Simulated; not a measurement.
Here is the system:

MoPt:
```cif
data_MoPt
_chemical_formula_sum 'Pt1 Mo1'
_space_group_name_H-M_alt 'P 1'
_space_group_IT_number 1
_cell_length_a 3.68855
_cell_length_b 3.68855
_cell_length_c 3.68855
_cell_angle_alpha 60.000
_cell_angle_beta 60.000
_cell_angle_gamma 60.000
loop_
_space_group_symop_operation_xyz
  'x, y, z'
loop_
_atom_site_label
_atom_site_type_symbol
_atom_site_fract_x
_atom_site_fract_y
_atom_site_fract_z
_atom_site_occupancy
Pt1 Pt 0.00000 0.00000 0.00000 1
Mo1 Mo 0.50000 0.50000 0.50000 1
```

This is the r²SCAN-relaxed structure.

Task: All from r²SCAN in a plane-wave PAW code, unless another level is named. Give the bulk modulus (Birch–Murnaghan fit).

Result: 213 GPa.

Task: And the elastic constants (relaxed ions, GPa)?

Result: C11 = 256, C12 = 191, C44 = 9.9.

Space group Fm-3m (rock salt). The start of the workflow was typed in or built on a structure type; neither database checked (COD, Materials Project) lists it. Its standing as an ambient phase is unchecked. Symmetry was held in the r²SCAN relaxation; whether a distortion lowers the energy is not shown. The run is not spin-polarised. The volume moved by 16 % from the start of the relaxation. Its formation energy is positive at this level, so the cell may be metastable or incomplete. As this level gives no gap, shear constants depend on the k-mesh and smearing (Fermi–Dirac, 0.1 eV here). Scalar-relativistic: spin–orbit coupling is off unless named, which matters more the heavier the elements.

Potentials: the earlier of the program's two PAW sets. The files were generated under PBE; for other functionals the program regenerates the frozen cores, and for LDA and PBEsol the local potential too.
